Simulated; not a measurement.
GaSb (CsCl type, space group No. 221) at seven volumes, PBE (plane waves, PAW), scaled uniformly. One row is withheld.

```json
[
 {"V (Å³/atom)": "21.489", "P (GPa)": "5.71"},
 {"V (Å³/atom)": "22.197", "P (GPa)": "3.29"},
 {"V (Å³/atom)": "22.906", "P (GPa)": "?"},
 {"V (Å³/atom)": "23.614", "P (GPa)": "0.00"},
 {"V (Å³/atom)": "24.323", "P (GPa)": "-1.18"},
 {"V (Å³/atom)": "25.031", "P (GPa)": "-2.35"},
 {"V (Å³/atom)": "25.739", "P (GPa)": "-3.36"}
]
```

Question: Fit the shown pressures and predict the withheld one.

Answer: P = (3/2)B₀(x^(7/2) − x^(5/2))[1 + (3/4)(B′ − 4)(x − 1)] with x = (V₀/V)^(2/3). Least squares on the six rows gives V₀ = 23.620 Å³/atom, B₀ = 47.2 GPa, B′ = 4.90. At V = 22.906, x = 1.0207 and P = 1.56 GPa. The run itself gave 1.38 GPa.

Space group Pm-3m (CsCl type). The cell is a constructed one: a structure type filled with these elements; neither database checked (COD, Materials Project) lists it. It is not the phase usual at ambient conditions (space group No. 216). The cell was relaxed with PBE under the symmetry of its start; whether a distortion lowers the energy is not shown. Spin–orbit coupling is left out wherever it is not named.

Potentials: the later of the program's two PAW sets.
